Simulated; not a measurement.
GeO₂ (rutile, space group No. 136) under volume change, DFT-PBEsol with PAW potentials, shape and atoms relaxed at each volume.

```tsv
V (Å³/atom)	E − E(relaxed) (meV/atom)	P (GPa)	gap on the k-mesh (eV)
8.579	65.3	27.26	2.81
8.861	27.1	16.40	2.35
9.144	?	?	?
9.427	0.0	0.00	1.56
9.710	5.5	-5.96	1.25
9.993	20.3	-10.66	1.00
10.276	?	?	?
```

Problem. What belongs in the gaps?

Solution. 
- 10.276, E − E(relaxed) (meV/atom): 42.4
- 10.276, P (GPa): -14.16
- 10.276, gap on the k-mesh (eV): 0.81
- 9.144, E − E(relaxed) (meV/atom): 6.3
- 9.144, P (GPa): 7.40
- 9.144, gap on the k-mesh (eV): 1.93

Problem. What does a third-order Birch–Murnaghan fit give for V₀, B₀ and B′?

Solution. V₀ = 9.43 Å³/atom, B₀ = 217 GPa, B′ = 6.1.

Problem. How does the gap respond to pressure near equilibrium?

Solution. dE_g/d ln V ≈ -11.0 eV, so dE_g/dP = −(dE_g/d ln V)/B₀ ≈ 51 meV/GPa (for the gap sampled on this mesh).

Space group P4_2/mnm (rutile). Symmetry was held in the PBEsol relaxation. Spin–orbit coupling is left out wherever it is not named.

Potentials: the earlier of the program's two PAW sets. The files were generated under PBE; for other functionals the program regenerates the frozen cores, and for LDA and PBEsol the local potential too.
